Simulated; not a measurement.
With PBE (plane waves, PAW), AlN in the rock salt structure (Fm-3m) relaxes to a = 4.070 Å. Al has 6 nearest neighbours from 2.03 Å (octahedral); N has 6 nearest neighbours from 2.03 Å (octahedral). Its formation energy from the elements is -1.19 eV/atom, with no fitted shifts.

It is gapped at this level: 4.44 eV (indirect). The valence maximum lies at Γ and the conduction minimum at X (3 equivalent valleys). Electrons at the band edge weigh 0.33, 0.33, 0.58 mₑ (principal values).

The bulk modulus is 251 GPa.

This is a known high-pressure phase of the composition, computed here at zero pressure and temperature. The cell was relaxed with PBE under the symmetry of its start; whether a distortion lowers the energy is not shown. The references are the lowest solids computed at this level, not always the standard phases (solids in place of the gases).

Potentials: the earlier of the program's two PAW sets.
